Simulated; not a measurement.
**ThP (zincblende structure)**

Level of theory: DFT, LDA, scalar-relativistic, no spin polarisation; plane waves to 420 eV with PAW datasets, Γ-centred 8×8×8 mesh, 0.05 eV Gaussian smearing. The datasets are the program's generated set soft_2.

```yaml
crystal:
  lattice:
    - [0.00000, 3.16964, 3.16964]
    - [3.16964, 0.00000, 3.16964]
    - [3.16964, 3.16964, 0.00000]
  atoms:
    - { symbol: Th, position: [0.00000, 0.00000, 0.00000] }
    - { symbol: P, position: [0.25000, 0.25000, 0.25000] }
```

This is a trial structure; measured cells of the compound in the Crystallography Open Database are in space group Fm-3m (rock salt).

Problem. Which orbitals carry the states at the Fermi level, and how many states are there?

Solution. Within 0.1 eV of it: Th 6d 62 %, Th 5f 22 % (shares among the projected shells). The density of states at the Fermi level is about 2.1 states/eV per cell, averaged over 0.3 eV.

Density of states (tetrahedra, averaged over 0.4 eV; states/eV per cell of 2 atoms; energy in eV from the Fermi level; projections on Löwdin-orthogonalised atomic orbitals, summed over sites):

| E | total | Th 5f | Th 6d | P 3p | Th 7s | Th 6p |
| --- | --- | --- | --- | --- | --- | --- |
| -4.45 | 0.1 | 0.0 | 0.0 | 0.0 | 0.0 | 0.0 |
| -4.05 | 1.2 | 0.0 | 0.4 | 0.6 | 0.1 | 0.0 |
| -3.65 | 2.5 | 0.1 | 0.7 | 1.3 | 0.3 | 0.0 |
| -3.25 | 2.1 | 0.1 | 0.6 | 1.2 | 0.2 | 0.0 |
| -2.85 | 4.7 | 0.2 | 1.6 | 2.7 | 0.1 | 0.1 |
| -2.45 | 2.5 | 0.2 | 0.7 | 1.5 | 0.0 | 0.1 |
| -2.05 | 1.7 | 0.2 | 0.3 | 1.1 | 0.0 | 0.1 |
| -1.65 | 0.2 | 0.0 | 0.0 | 0.2 | 0.0 | 0.0 |
| -1.25 | 0.0 | 0.0 | 0.0 | 0.0 | 0.0 | 0.0 |
| -0.85 | 0.0 | 0.0 | 0.0 | 0.0 | 0.0 | 0.0 |
| -0.45 | 0.9 | 0.1 | 0.7 | 0.0 | 0.0 | 0.0 |
| -0.05 | 2.3 | 0.4 | 1.5 | 0.1 | 0.1 | 0.0 |
| 0.35 | 1.8 | 0.7 | 0.7 | 0.1 | 0.1 | 0.0 |
| 0.75 | 5.0 | 2.4 | 2.0 | 0.2 | 0.1 | 0.0 |
| 1.15 | 6.4 | 4.8 | 1.1 | 0.1 | 0.0 | 0.0 |
| 1.55 | 8.6 | 7.9 | 0.5 | 0.0 | 0.0 | 0.0 |
| 1.95 | 11.3 | 10.2 | 0.8 | 0.1 | 0.0 | 0.0 |
| 2.35 | 7.1 | 4.2 | 2.5 | 0.2 | 0.1 | 0.0 |
| 2.75 | 1.7 | 0.5 | 1.0 | 0.0 | 0.1 | 0.0 |
| 3.15 | 2.9 | 0.8 | 1.2 | 0.3 | 0.3 | 0.0 |
| 3.55 | 0.8 | 0.2 | 0.3 | 0.1 | 0.1 | 0.0 |
| 3.95 | 0.7 | 0.2 | 0.1 | 0.1 | 0.1 | 0.0 |

The calculation's cell holds 17 valence electrons, an odd number. Without magnetic order each band takes two, so one stays part-filled and the crystal must be a metal. (Only strong correlation, outside this picture, could make a Mott insulator of it.) A formal count (Th⁴⁺, P³⁻) leaves 1 electron a formula unit beyond the anions' closed shells. It goes into the bands above the anion p states, which fits the metal found.

For elements this heavy, spin–orbit coupling would shift levels and gaps; it isn't included here. Spin polarisation wasn't tried.

Cost: the LDA single point behind this (2 atoms in its input) took 8.3 s (wall time) on 4 threads of Arm Neoverse N1, with a peak memory of 0.38 GiB. Command: `dft run input.yaml --threads 4 --pin off --max-ram 4096MiB --backend cpu --events-out ev --progress --plain --runs-dir out`. The host was shared with other jobs. The program was a development build.
